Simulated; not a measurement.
# Thermal barriers: the amorphous limit

When phonons scatter at every half wavelength, the thermal conductivity falls to a floor that sound speeds and atom density alone fix. The reference row is sapphire. High-temperature limit of the Cahill–Pohl model. A layer 20 nm thick carries 1 GW/m².

Levels of theory: v_l, v_t, Young's modulus: r²SCAN, elastic tensor, Hill average; volume per atom: r²SCAN, relaxed cell; gap: r²SCAN.

Started from generated or typed cells, with no claim that the phase is known: Ga2O3 (bixbyite). Runs started from generated or typed cells of the structure named: ZnO. Over 15 meV/atom above the lowest phase of their formula at hand: Ga2O3 (bixbyite) (34 meV/atom, r²SCAN). Spin–orbit coupling is left out unless named; it moves the gap of CdIn2O4, LiNbO3 by under 0.05 eV; no shift is given for Ga2O3 (bixbyite).

Definitions used: κ_min = k_B n^(2/3)(v_l + 2v_t)/2.48 = 0.5567 (v_l + 2v_t)/V^(2/3); drop = flux × thickness/κ_min; relative value = κ_min/κ_min,ref.

CdIn2O4 (spinel) has v_l 5.52 km/s, v_t 2.62 km/s, volume per atom 13.91 Å³/atom, Young's modulus 129 GPa, gap 1.57 eV. That gives κ_min = 0.5567 × (5.52 + 2 × 2.62)/13.91^(2/3) = 1.036 W/(m·K); temperature drop: 1 GW/m² × 20 nm/1.036 = 19 K; relative κ_min: 1.036/3.180 = 0.33.

Sapphire (α-Al2O3), the reference, has v_l 10.93 km/s, v_t 6.43 km/s, volume per atom 8.50 Å³/atom, Young's modulus 408 GPa, gap 7.14 eV. That gives κ_min = 0.5567 × (10.93 + 2 × 6.43)/8.50^(2/3) = 3.180 W/(m·K); temperature drop: 1 GW/m² × 20 nm/3.180 = 6.3 K; relative κ_min: 3.180/3.180 = 1.00.

ZnO (wurtzite) has v_l 6.00 km/s, v_t 2.71 km/s, volume per atom 11.81 Å³/atom, Young's modulus 115 GPa, gap 1.24 eV. By the same steps, κ_min 1.226 W/(m·K), temperature drop 16 K, relative κ_min 0.39.

LiNbO3 has v_l 6.66 km/s, v_t 3.80 km/s, volume per atom 10.58 Å³/atom, Young's modulus 168 GPa, gap 4.00 eV. By the same steps, κ_min 1.647 W/(m·K), temperature drop 12 K, relative κ_min 0.52.

Ga2O3 (bixbyite) has v_l 7.37 km/s, v_t 3.90 km/s, volume per atom 9.94 Å³/atom, Young's modulus 249 GPa, gap 3.25 eV. By the same steps, κ_min 1.827 W/(m·K), temperature drop 11 K, relative κ_min 0.57.

By relative κ_min (lowest first): CdIn2O4 (0.33 ± 0.0072), ZnO (0.39 ± 0.0086), LiNbO3 (0.52 ± 0.012), Ga2O3 (bixbyite) (0.57 ± 0.013), sapphire (1.00 ± 0.022). The ± follows from allowances picked for this note (v_l 3 %, v_t 3 %, volume per atom 1 %), carried to first order and added in quadrature, each row's own inputs moving alone; ≈ joins neighbours closer than their two ± added in quadrature. On this figure 4 of 4 candidates do clearly better than the reference.

Decision: CdIn2O4 comes first by relative κ_min. This holds for the figure and assumptions above, and the caveats below decide whether it survives in a device.

κ_min estimates the floor for disordered forms near or above the Debye temperature; it is no prediction for the crystal, which as a rule conducts more, and far more where bonds are stiff. Only crystals with gaps over 1.2 eV at this level were drawn, so that electrons carry little heat when undoped. Where several phases of a formula are at hand, those over 0.1 eV/atom above the lowest were not drawn (by r²SCAN where it compared them, else by the largest value; a layered or molecular lowest phase counts only with a dispersion term); other phases could lie lower still. Crystals of Pb, Bi, Tl or Hg, those whose gap spin–orbit coupling moves by over 0.3 eV, and those of Te, I or Sb with no such test at hand were not drawn. The rows are a sample and no shortlist: familiar crystals first, some related and some not, whatever their agreement with measurement; tables with many equal figures were not kept. Limits of the draw: no hydrogen; for moduli and speeds, an anisotropy index under 2.5, no layered crystals; no unfamiliar magnets, and cubic perovskites only if shown or known to be stable. As a rule kept out of such tables: 4f compounds, open-shell compounds run without a Hubbard term, cells found unstable in the tests at hand, cells close to a higher symmetry, and runs set to a pressure or over 12 % in volume from the crystal's fullest run.
